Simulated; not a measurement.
Here is the system:

TiGe:
```
CELL_PARAMETERS angstrom
      2.97248     0.00000     0.00000
     -1.48624     2.57424     0.00000
      0.00000     0.00000     4.27302
ATOMIC_POSITIONS crystal
  Ti 0.00000 0.00000 0.00000
  Ge 0.66667 0.33333 0.50000
```

This is the PBE-relaxed structure.

Q: All from PBE in a plane-wave PAW code, unless another level is named. Estimate the electronic character.

A: metallic (no gap).

Q: And the formation energy from the elements (no fitted shifts)?

A: -0.43 eV/atom.

Q: Give the density of states at the Fermi level.

A: 0.75 states/eV per atom (mean over ±0.08 eV).

Space group P-6m2. The cell is a constructed one: a structure type filled with these elements; neither database checked (COD, Materials Project) lists it. Its standing as an ambient phase is unchecked. The cell was relaxed with PBE under the symmetry of its start; its stability against distortions is not shown here. The run is not spin-polarised. The references are the lowest solids computed at this level, not always the standard phases. Scalar-relativistic: spin–orbit coupling is off unless named, which matters more the heavier the elements.

Potentials: the later of the program's two PAW sets.
